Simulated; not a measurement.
TlI (CsCl type) was relaxed and computed twice (plane waves, PAW), once with LDA and once with PBE.

|  | run 1 | run 2 |
|---|---|---|
| cell | a = b = c = 4.2854 Å, α = β = γ = 90.00° | a = 4.0629 Å, b = 4.0629 Å, c = 4.0629 Å, α = 90.00°, β = 90.00°, γ = 90.00° |
| gap (eV) | 1.82 | 1.09 |
| ΔH_f (eV/atom) | -0.63 | -0.54 |
| B₀ by P(V) fit (GPa) | 16.5 | 28.2 |

Task: Which run used which functional?

Result: Run 1 is PBE, run 2 is LDA.

Standing as an ambient phase not checked: TlI, CsCl type. All cells were relaxed under the symmetry of their starts (and spin orders); stability against distortions was not tested throughout. Spin–orbit coupling is left out wherever it is not named.

Potentials: the later of the program's two PAW sets.

The program is a plane-wave DFT code.

Formation energies count from the lowest solids of the elements computed at the same level, not from gases.
